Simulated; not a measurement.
A scan (energy over volume and axial ratio; atoms clamped) gave these values. Level of theory: PBEsol (plane waves to 420 eV, PAW, scalar-relativistic).

- Shear modulus C′ = (C11 − C12)/2 (fit, atoms clamped): 31 GPa

Problem. Of these crystals, all scanned alike, which one is it?
(A) MgSe (rock salt)
(B) InAs (zinc blende)
(C) LuIn₃ (Cu3Au type)
(D) YN (rock salt)

Solution. C, LuIn₃ (Cu3Au type). The others have, for the shear modulus C′ = (C11 − C12)/2: MgSe 46 GPa, YN 132 GPa, InAs 17 GPa

All were relaxed with their symmetry unable to fall. At this level the bands of InAs touch or barely overlap; measurements give the solid a gap. LuIn3 is run without spin polarisation. YN is run without spin polarisation. With partly filled bands, the response to shear is sensitive to the k mesh, so small differences along c/a are uncertain.

(Under strain, the slope of the energy per volume gives the stress and its curvature an elastic modulus.)
